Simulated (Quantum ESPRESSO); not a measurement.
Cs2NaLaBr6, space group I4/mmm (No. 139):

```
CELL_PARAMETERS angstrom
      0.00000     5.93009     5.75395
      5.93009     0.00000     5.75395
      5.93009     5.93009     0.00000
ATOMIC_POSITIONS crystal
  Cs 0.75000 0.75000 0.75000
  Cs 0.25000 0.25000 0.25000
  Na 0.00000 0.00000 0.00000
  La 0.50000 0.50000 0.50000
  Br 0.25213 0.74787 0.74787
  Br 0.74787 0.25213 0.25213
  Br 0.74787 0.25213 0.74787
  Br 0.25213 0.74787 0.25213
  Br 0.75243 0.75243 0.24757
  Br 0.24757 0.24757 0.75243
```
The cell was made here from a computed Materials Project entry: strained by -2 % along the cube axis and by +1 % across it, atoms relaxed (PBE without dispersion, pw.x of a modified build of Quantum ESPRESSO, symmetry kept). The parent is Cs2NaLaBr6 in Fm-3m; whether this form has been observed was not checked. Stability against distortions was not tested. The run has no spin polarisation.

```
site  Wyckoff letter  site symmetry
----  --------------  -------------
Cs                 d           -4m2
Na                 a          4/mmm
La                 b          4/mmm
Br1                h            m2m
Br2                e            4mm
```

Cores are frozen. Against all-electron runs on small test molecules, this scheme's |Vzz| missed by −5 % on Br. Na, La had no test against all-electron runs. Spin–orbit coupling is left out, a limit on La.

Where does symmetry force the field gradient to vanish or to be axial, and what does PBE PAW (JTH datasets; density from pw.x of Quantum ESPRESSO, gradients reconstructed from it by a script) give?


```json
[
 {"site": "Cs", "by symmetry": "axial, η = 0 (an axis of order 3 or more)", "Vzz (a.u.)": "under 0.02", "η_Q": "–"},
 {"site": "Na", "by symmetry": "axial, η = 0 (an axis of order 3 or more)", "Vzz (a.u.)": "-0.040", "η_Q": "0.00"},
 {"site": "La", "by symmetry": "axial, η = 0 (an axis of order 3 or more)", "Vzz (a.u.)": "-0.179", "η_Q": "0.00"},
 {"site": "Br1", "by symmetry": "η is free", "Vzz (a.u.)": "0.606", "η_Q": "0.14"},
 {"site": "Br2", "by symmetry": "axial, η = 0 (an axis of order 3 or more)", "Vzz (a.u.)": "0.570", "η_Q": "0.00"}
]
```
